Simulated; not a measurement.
**Polymorphs and borrowed structures of HF**

HF was placed in 6 structures, borrowed from other compounds or built from prototypes, and relaxed with PBEsol and then r2SCAN+rVV10 in a plane-wave code, symmetry kept. Energies are static, from a final single point; gaps are the least over its mesh and special points. Computed values alone, no measurements; non-magnetic cells, some hypothetical.

```json
{"start": "CsCl type (No. 221)", "ends in": "Pm-3m", "volume (Å³/atom)": "5.94", "energy, r2SCAN+rVV10 (meV/atom)": "1902", "gap, r2SCAN+rVV10 (eV)": "metal", "shaken (PBEsol)": "not tested"}
{"start": "BeS type (No. 216)", "ends in": "F-43m", "volume (Å³/atom)": "5.14", "energy, r2SCAN+rVV10 (meV/atom)": "652", "gap, r2SCAN+rVV10 (eV)": "6.35", "shaken (PBEsol)": "falls 642 meV"}
{"start": "LiH type (No. 225)", "ends in": "Fm-3m", "volume (Å³/atom)": "5.09", "energy, r2SCAN+rVV10 (meV/atom)": "1209", "gap, r2SCAN+rVV10 (eV)": "3.74", "shaken (PBEsol)": "not tested"}
{"start": "BeO type (No. 186)", "ends in": "P6_3/mmc", "volume (Å³/atom)": "6.35", "energy, r2SCAN+rVV10 (meV/atom)": "383", "gap, r2SCAN+rVV10 (eV)": "7.50", "shaken (PBEsol)": "falls 376 meV"}
{"start": "TlCl type (No. 63)", "ends in": "Cmcm", "volume (Å³/atom)": "8.43", "energy, r2SCAN+rVV10 (meV/atom)": "0", "gap, r2SCAN+rVV10 (eV)": "7.98", "shaken (PBEsol)": "not tested"}
{"start": "BN type (No. 160)", "ends in": "R3m", "volume (Å³/atom)": "6.39", "energy, r2SCAN+rVV10 (meV/atom)": "384", "gap, r2SCAN+rVV10 (eV)": "7.46", "shaken (PBEsol)": "falls 346 meV"}
```
Energies count from the lowest cell; the last column tells what a randomly displaced small cell does when relaxed without symmetry, which tests only the distortions that fit it.

Of the symmetric cells the lowest is the one started from TlCl type (No. 63), which ends in Cmcm (No. 63), 383 meV an atom below the next (BeO type (No. 186)). With PBEsol alone and the shaken cells counted, the lowest of the cells computed is the shaken one from BeO type (No. 186) (Cmc2_1), about 170 meV an atom below the lowest symmetric cell, that from TlCl type (No. 63). Other structures, not tried here, could lie lower.

The falls are PBEsol's, in meV an atom on the shaken cell's own mesh; a cell that falls isn't a minimum, and its place in the table may change once it distorts.

The cells in order of energy (the first three):
- TlCl type (No. 63): Cmcm, 8.43 Å³ an atom. H has 1 F at 0.94 Å; F has 1 H at 0.94 Å.
- BeO type (No. 186): P6_3/mmc, 6.35 Å³ an atom. H is surrounded by 3 F at 1.34 Å; F is surrounded by 3 H at 1.34 Å.
- BN type (No. 160): R3m, 6.39 Å³ an atom. H is surrounded by 3 F at 1.34 Å; F is surrounded by 3 H at 1.34 Å.

The lowest symmetric cell:
```
H F
1.0
     1.42791   -2.21900    0.00000
     1.42791    2.21900    0.00000
     0.00000    0.00000    5.31806
H F
2 2
Direct
  0.37102 0.62898 0.75000
  0.62898 0.37102 0.25000
  0.84112 0.15888 0.25000
  0.15888 0.84112 0.75000
```

Wall-clock times: r2SCAN+rVV10 single point (6 runs, 2 to 4 atoms), 1.2 to 5.5 s each; r2SCAN+rVV10 relaxation (6 runs, 2 to 4 atoms), 1.7 s to 2.1 min each; PBEsol relaxation (9 runs, 2 to 8 atoms), 2.5 s to 18 min each. They ran on 2 threads of various AMD EPYC, Arm Neoverse and Intel Xeon processors. Launch command: `dft run input.yaml --threads 2 --pin off --max-ram 2211MiB --backend cpu --events-out ev --progress --plain --runs-dir out`. Each time covers all that its run computed. The hosts were shared, and the program was a development build.
